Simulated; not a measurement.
GaN in space group P6_222 (No. 180; Ga on 3d, N on 3c) at seven volumes, DFT-r²SCAN with PAW potentials, shape and atoms relaxed at each. One row is withheld.

```json
[
 {"V (Å³/atom)": "9.453", "P (GPa)": "23.96", "gap on the k-mesh (eV)": "2.69"},
 {"V (Å³/atom)": "9.764", "P (GPa)": "14.65", "gap on the k-mesh (eV)": "2.41"},
 {"V (Å³/atom)": "10.076", "P (GPa)": "?", "gap on the k-mesh (eV)": "?"},
 {"V (Å³/atom)": "10.388", "P (GPa)": "0.00", "gap on the k-mesh (eV)": "1.89"},
 {"V (Å³/atom)": "10.699", "P (GPa)": "-5.74", "gap on the k-mesh (eV)": "1.65"},
 {"V (Å³/atom)": "11.011", "P (GPa)": "-10.60", "gap on the k-mesh (eV)": "1.41"},
 {"V (Å³/atom)": "11.322", "P (GPa)": "-14.73", "gap on the k-mesh (eV)": "1.16"}
]
```

Fit the shown pressures and predict the withheld one.

P = (3/2)B₀(x^(7/2) − x^(5/2))[1 + (3/4)(B′ − 4)(x − 1)] with x = (V₀/V)^(2/3). Least squares on the six rows gives V₀ = 10.387 Å³/atom, B₀ = 207 GPa, B′ = 4.39. At V = 10.076, x = 1.0205 and P = 6.73 GPa. The run itself gave 6.73 GPa.

Do the same for the gap.

A parabola in y = ln(V/V₀) gives E_g = 1.90 + (-8.4)y + (0)y² eV; at y = -0.0304 that is 2.15 eV. The run gave 2.14 eV.

The start of the workflow was typed in or built on a structure type; neither database checked (COD, Materials Project) lists it. It is not the phase usual at ambient conditions (space group No. 186, 216). The r²SCAN relaxation kept the symmetry of its start; whether a distortion lowers the energy is not shown. Scalar-relativistic: spin–orbit coupling is off unless named, which matters more the heavier the elements.

Potentials: the later of the program's two PAW sets.
